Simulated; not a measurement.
**CoW2 and its competing phases**

Theory: DFT PBE, scalar-relativistic, plane waves, PAW. Settings: cutoff 420 eV, Γ-centred meshes spaced at most about 0.3 Å⁻¹, and about 0.25 Å⁻¹ or finer for metals (2π included), Gaussian smearing. Spin is collinear in cells that carry moments; the others ran without spin or lost their moments.

Energies over the elements count from the elements' standard structures at the same level, with no fitted energy shifts.

Temperature and zero-point effects are left out. Spin–orbit coupling, which can matter for W, is left out. Another magnetic order may lie lower.

The competitors are the elements and 3 reference phases of this chemical system (from databases or known types: Co3W, CoW, CoW3), relaxed at the same level; some compounds that the Crystallography Open Database lists (Co7W6) aren't among them, so the margin is a lower bound.

The candidate was reached from: Co and W ordered on hcp sites.

```yaml
crystal:
  lattice:
    - [4.27436, -2.29205, 0.00000]
    - [4.27436, 2.29205, 0.00000]
    - [0.00000, 0.00000, 4.40954]
  atoms:
    - { symbol: Co, position: [0.83349, 0.16651, 0.75000] }
    - { symbol: Co, position: [0.16651, 0.83349, 0.25000] }
    - { symbol: W, position: [0.14309, 0.53176, 0.75000] }
    - { symbol: W, position: [0.46824, 0.85691, 0.75000] }
    - { symbol: W, position: [0.53176, 0.14309, 0.25000] }
    - { symbol: W, position: [0.85691, 0.46824, 0.25000] }
```

The lowest competing mixture at this composition:

```json
{"phase": "W", "space group": "-", "source": "element", "share of atoms": "0.5556", "ΔE_f (eV/atom)": "0.000"}
{"phase": "Co3W", "space group": "P6_3/mmc (No. 194)", "source": "COD", "share of atoms": "0.4444", "ΔE_f (eV/atom)": "-0.090"}
```

Question: What are the hull's energy here, the candidate's formation energy and its margin?

Answer: The hull lies at -0.040 eV/atom, the weighted sum of the last column. The candidate has 0.297 eV/atom, which is at least 0.34 eV/atom above it. The candidate matches no cell in the subsets of the Crystallography Open Database and the Materials Project at hand. A phase this far over the hull is unlikely to be made.
